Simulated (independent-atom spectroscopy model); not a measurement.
X-ray reflectivity of Ti / Au / SiO₂ / AlAs / Si

Model calculation of the specular X-ray reflectivity by Parratt recursion with Névot-Croce roughness and Henke factors; no beam divergence or background; θ is the grazing angle of incidence, not 2θ. Photon energy 8047.8 eV; layers from the top.

```tsv
layer	density (g/cm³)	thickness (nm)	roughness of its top (nm)
Ti	4.26	38	0.42
Au	16.85	2.33	0.6
SiO₂	2.02	21.1	0.21
AlAs	3.71	10.8	0.39
Si	2.33	substrate	0.4
```

| θ (°) | log₁₀ R |
| --- | --- |
| 0.06 | -0.02 |
| 0.07 | -0.02 |
| 0.08 | -0.02 |
| 0.09 | -0.02 |
| 0.1 | -0.03 |
| 0.11 | -0.03 |
| 0.12 | -0.03 |
| 0.13 | -0.04 |
| 0.14 | -0.04 |
| 0.15 | -0.04 |
| 0.16 | -0.05 |
| 0.17 | -0.05 |
| 0.18 | -0.06 |
| 0.19 | -0.06 |
| 0.2 | -0.07 |
| 0.21 | -0.08 |
| 0.22 | -0.09 |
| 0.23 | -0.10 |
| 0.24 | -0.11 |
| 0.25 | -0.12 |
| 0.26 | -0.15 |
| 0.27 | -0.18 |
| 0.28 | -0.24 |
| 0.29 | -0.36 |
| 0.3 | -0.63 |
| 0.31 | -0.77 |
| 0.32 | -0.63 |
| 0.33 | -0.66 |
| 0.34 | -0.83 |
| 0.35 | -1.30 |
| 0.36 | -3.09 |
| 0.37 | -1.24 |
| 0.38 | -0.83 |
| 0.39 | -0.73 |
| 0.4 | -0.79 |
| 0.41 | -1.00 |
| 0.42 | -1.43 |
| 0.43 | -2.02 |
| 0.44 | -1.64 |
| 0.45 | -1.24 |
| 0.46 | -1.05 |
| 0.47 | -0.98 |
| 0.48 | -1.00 |
| 0.49 | -1.12 |
| 0.5 | -1.33 |
| 0.51 | -1.65 |
| 0.52 | -1.86 |
| 0.53 | -1.67 |
| 0.54 | -1.42 |
| 0.55 | -1.25 |

The reflectivity stays below one half from 0.29° on. Away from its ends the grid shows 4 minima deeper than 0.02 in log₁₀ R, and log₁₀ R is -1.3 at 0.55°.
